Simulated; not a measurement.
A run. Input:

Input:
```yaml
crystal:
  lattice:
    - [0.0, 2.9597468135, 2.9597468135]
    - [2.9597468135, 0.0, 2.9597468135]
    - [2.9597468135, 2.9597468135, 0.0]
  atoms:
    - { symbol: Sr, position: [0.0, 0.0, 0.0] }
kpoints:
  mp_grid: { grid: [12, 12, 12] }
  band_path:
    path:
      - [[0.0, 0.0, 0.0], [0.5, 0.0, 0.5], [0.625, 0.25, 0.625]]  # Γ-X-U
      - [[0.375, 0.375, 0.75], [0.0, 0.0, 0.0], [0.5, 0.5, 0.5], [0.5, 0.25, 0.75], [0.5, 0.0, 0.5]]  # K-Γ-L-W-X
    npoints: 18
basis: { xc_grid: 2 }
hamiltonian:
  xc: pbesol
  pseudopotentials: { paw: { folder: ./paw }, kind: paw }
scf:
  n_extra_bands: 8
  convergence: { dr2_threshold: 0.0000000001 }
  occupations: { method: gaussian, width: 0.1 }
checkpoint: { write: metal.run }
output:
  forces: true
  stress: true
  eigenvalues: true
  cutoff_correction: 700 eV
  dos:
    e_range: [-15.0, 12.0]
    de: 0.05
    nscf_kmesh: { grid: [18, 18, 18] }
    projected: { site_lists: { cell: [Sr] } }
```

Output (shortened):

```
Pseudopotential: Sr, paw, valence charge 10
Functional definition: PBEsol
Crystal: 1 atoms, lattice volume = 51.855 Å³
Basis set: ecut = 420 eV, 965 PW (Γ), exchange–correlation on 60×60×60 points (8 copies of the dense FFT grid, shifted against one another)
Bands: 13, of which v1, the nominal top of the filled ones, is band 5 counted from 1 (4 counted from 0)
Symmetry: 48 space group operations
Space group: Fm-3m (ITA 225), of the structure as read, at distance tolerance 3.7e-5 Å
k-points: 72 of 1728
SCF iter   1: F=—  HF=-3492.232263 eV  |F-HF|=—  |Δ(HF+E_count)|=         —  Δρ=4.94e-3  dr2=1.81e-2  ethr=3.10e-3  ⟨swp⟩=7.8  Hψ=7867  notcnv=0  defer=15
preconditioner: auto → none
SCF iter   2: F=—  HF=-3492.234751 eV  |F-HF|=—  |Δ(HF+E_count)|=   2.49e-3  Δρ=3.32e-3  dr2=9.07e-3  ethr=1.81e-4  ⟨swp⟩=1.1  Hψ=1522  notcnv=0  defer=34
SCF iter   3: F=—  HF=-3492.235324 eV  |F-HF|=—  |Δ(HF+E_count)|=   5.73e-4  Δρ=7.01e-4  dr2=5.84e-4  ethr=9.07e-5  ⟨swp⟩=1.0  Hψ=778  notcnv=0  defer=34
SCF iter   4: F=—  HF=-3492.235141 eV  |F-HF|=—  |Δ(HF+E_count)|=   1.83e-4  Δρ=2.89e-4  dr2=1.88e-5  ethr=5.84e-6  ⟨swp⟩=2.7  Hψ=1105  notcnv=0  defer=34
SCF iter   5: F=—  HF=-3492.235147 eV  |F-HF|=—  |Δ(HF+E_count)|=   5.25e-6  Δρ=5.47e-5  dr2=1.73e-6  ethr=1.88e-7  ⟨swp⟩=2.4  Hψ=967  notcnv=0  defer=34
SCF iter   6: F=—  HF=-3492.235144 eV  |F-HF|=—  |Δ(HF+E_count)|=   2.50e-6  Δρ=1.45e-5  dr2=1.25e-7  ethr=1.73e-8  ⟨swp⟩=2.3  Hψ=1048  notcnv=0  defer=34
SCF iter   7: F=—  HF=-3492.235139 eV  |F-HF|=—  |Δ(HF+E_count)|=   4.89e-6  Δρ=9.55e-7  dr2=3.05e-10  ethr=1.25e-9  ⟨swp⟩=2.6  Hψ=1087  notcnv=0  defer=34
SCF iter   8: F=-3492.235139 eV  HF=-3492.235139 eV  |F-HF|=1.82e-12  |Δ(HF+E_count)|=  5.55e-11  Δρ=9.47e-8  dr2=1.96e-12  ethr=1.00e-12  ⟨swp⟩=11.7  Hψ=5447  notcnv=0
SCF 1 converged in 8 iterations: F = -3492.235139 eV  dr2 = 1.96e-12
NSCF: frozen V_eff on 110 k-points
NSCF: frozen V_eff on 195 k-points
SCF converged after 8 iterations
Free energy (F): -3492.235139 eV
Harris-Foulkes:  -3492.235139 eV  (|F-HF|=1.82e-12)
Internal energy: -3492.229279 eV  (E = F + TS)
E sigma→0 (E₀):  -3492.232209 eV
Entropy (-TS):   -0.005860 eV (-5.860 meV/atom)
Estimated correction to a cutoff of 700 eV: -0.000135 eV
Fermi energy:    5.430143 eV
--- Per-component energies (eV) ---
  E_band       = -131.468654
  E_kinetic    = 229.474230
  E_local      = -774.864039  (includes V_loc(G=0)·N_el)
  E_nonlocal   = 235.357848
  E_hartree    = 187.183993
  E_xc         = -171.656177
  E_vxc        = -152.589039  (∫ρ·V_xc dr)
  E_paw        = -2640.207134  (= ΣΔE_a)
  E_vpaw       = -43.215596  (= ΣTr[D̂ρ^β])
  E_aug_tail   = -0.000017  (compensation charges beyond the density's cutoff)
  E_ewald      = -557.652331
  E_core_change = 0.134348  (= ΣΔE_core)
  E_smearing   = -0.005860  (= −TS)
  E_closure    =  0.000000  (closes the sum)
  Σ components = -3492.235139   (vs F -3492.235139, Δ=0.00e0)
  [band-id]    e_kinetic+e_local+e_nonlocal+2·e_hartree+e_vxc+e_vpaw+e_augmentation_tail = -131.468627   (vs E_band -131.468654, Δ=2.67e-5)
--- Forces (eV/Å), atoms counted from 1 ---
  atom   1  Sr     0.00000000     0.00000000     0.00000000
  max |Σ_I F_I| component: 0.0 eV/Å
--- Stress (GPa, compression-positive) ---
        0.000615       0.000000       0.000000
        0.000000       0.000615       0.000000
        0.000000       0.000000       0.000615
  P = ⅓ Tr σ = 0.0006 GPa (0.006 kbar)
--- Band table (eV; the first three rows and the last of 72) ---
  k-point 0: bands = ["-30.9852", "-12.8736", "-12.8736", "-12.8736", "1.6724", "7.8213", "7.8213", "7.8213", "9.3943", "9.3943", "12.6019", "14.7933", "14.7933"]
  k-point 1: bands = ["-30.9840", "-12.8906", "-12.8758", "-12.8758", "1.7911", "7.6352", "7.8776", "7.8776", "9.3159", "9.3159", "12.9119", "14.1983", "15.0524"]
  k-point 2: bands = ["-30.9806", "-12.9366", "-12.8820", "-12.8820", "2.1347", "7.2001", "7.9871", "7.9871", "9.2035", "9.2035", "13.1318", "13.8590", "15.7336"]
  k-point 71: bands = ["-30.9604", "-13.0339", "-13.0339", "-12.9651", "5.4560", "6.0786", "6.0786", "7.7833", "10.8533", "11.1246", "11.2082", "11.2082", "13.6342"]
```

Cost: around 11 core-seconds (rough) on shared cores.

The PBEsol relaxation kept the symmetry of its start. Scalar-relativistic: spin–orbit coupling is off unless named, which matters more the heavier the elements.

Potentials: the earlier of the program's two PAW sets. The files were generated under PBE; for other functionals the program regenerates the frozen cores, and for LDA and PBEsol the local potential too.

The program is a plane-wave DFT code.
